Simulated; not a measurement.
The relaxed structure here is a generated cell of InSb: the first start was made by a random draw of sites in a space group, and the end was not matched to a known phase here, so it may be hypothetical. Known forms of InSb include space group No. 216.

A relaxed structure of InSb. The numbers are results of r2SCAN (plane waves to 500 eV, PAW, scalar-relativistic), not measurements.

```cif
data_In3Sb3
_chemical_formula_sum 'In3 Sb3'
_space_group_name_H-M_alt 'P 1'
_space_group_IT_number 1
_cell_length_a 6.33855
_cell_length_b 6.33855
_cell_length_c 6.33855
_cell_angle_alpha 109.702
_cell_angle_beta 109.702
_cell_angle_gamma 109.702
loop_
_space_group_symop_operation_xyz
  'x, y, z'
loop_
_atom_site_label
_atom_site_type_symbol
_atom_site_fract_x
_atom_site_fract_y
_atom_site_fract_z
_atom_site_occupancy
In1 In 0.00000 0.00000 0.50000 1
In2 In 0.50000 0.00000 0.00000 1
In3 In 0.00000 0.50000 0.00000 1
Sb1 Sb 0.50000 0.50000 0.00000 1
Sb2 Sb 0.00000 0.50000 0.50000 1
Sb3 Sb 0.50000 0.00000 0.50000 1
```

Problem. Find the space group and the Wyckoff positions (tolerance 0.01 Å).

Solution. Space group R-3m, hexagonal axes (No. 166); a = 10.3655 Å, b = 10.3655 Å, c = 6.2659 Å, α = 90.00°, β = 90.00°, γ = 120.00°

```tsv
atom	site	symmetry	x	y	z
In	9d	.2/m	0.5000	0.5000	0.5000
Sb	9e	.2/m	0.0000	0.5000	0.0000
```

Problem. Give the shortest distances between elements (the closest pairs, up to four, under 3.6 Å).

Solution. In–Sb 3.13 Å.

The volume per atom is 32.39 Å³ and the band gap is zero (metallic). The density of states at the Fermi level comes out as about 0.63 states/eV/atom (0.05 eV Fermi–Dirac broadening, 9×9×9 k-mesh).

No spin polarisation in the result.

The run could not lose the symmetry of its start, so the end can be a saddle point.

All atoms sit on sites fixed by symmetry, so only the cell could relax.
